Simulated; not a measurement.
SiS2 (Ibam) was relaxed and computed twice (plane waves, PAW), once with LDA and once with PBE.

```
                                                                                         run 1                                                                      run 2
-------------------------------  -------------------------------------------------------------  -------------------------------------------------------------------------
cell                             a = 6.3900 Å, b = 11.1263 Å, c = 5.5920 Å, α = β = γ = 90.00°  a = 5.748 Å, b = 8.650 Å, c = 5.507 Å, α = 90.00°, β = 90.00°, γ = 90.00°
gap (eV)                                                                                  3.09                                                                       2.46
ΔH_f (eV/atom)                                                                           -0.68                                                                      -0.65
B₀ by P(V) fit (GPa)                                                                       1.1                                                                       11.6
electron conductivity mass (mₑ)                                                            1.1                                                                       0.78
```

Which run used which functional?

Run 1 is PBE, run 2 is LDA.

Relaxed far from the usual cell of the phase: SiS2, Ibam (S on 8j, Si on 4a) with PBE. Weakly bound layers, chains or molecules computed without a dispersion correction, so cells and soft constants are ill determined: SiS2, Ibam (S on 8j, Si on 4a) with PBE; SiS2, Ibam (S on 8j, Si on 4a) with LDA. All cells were relaxed under the symmetry of their starts (and spin orders); stability against distortions was not tested throughout.

Potentials: the later of the program's two PAW sets.

The program is a plane-wave DFT code.

Formation energies count from the lowest solids of the elements computed at the same level, not from gases.
